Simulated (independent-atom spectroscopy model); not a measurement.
Calculated: angle-resolved photoelectron peak ratio of a uniform film on a substrate, with effective attenuation lengths from TPP-2M inelastic mean free paths (nominal band gaps) corrected for elastic scattering by the single-scattering albedo, Dirac-Hartree-Slater cross sections, magic-angle geometry in the dipole approximation. Angles are from the surface normal. Film Si (2.32 g/cm³) on InP (4.81 g/cm³), photon energy 9251.7 eV, peaks Si 1s (film) and In 2p3/2 (substrate).

Attenuation lengths: 12.1 nm for the film peak in the film, 9.37 nm for the substrate peak in the film and 8.48 nm in the substrate.

Question: The model is R = R∞·[1 − exp(−d/(L_f cos θ))]/exp(−d/(L_s cos θ)), with L_f and L_s the lengths of the film and substrate peaks in the film, and R∞ = 0.5902 the ratio of the two bulk signals. How thick is the film?

```csv
emission angle (°),film/substrate ratio
0,0.0252
10,0.0256
20,0.0268
30,0.0292
40,0.0332
45,0.0361
50,0.0399
55,0.0450
```

Answer: d = 0.50 nm. At normal emission 1 − exp(−d/L_f) = 0.0404 and exp(−d/L_s) = 0.948, which gives R ≈ 0.0252.
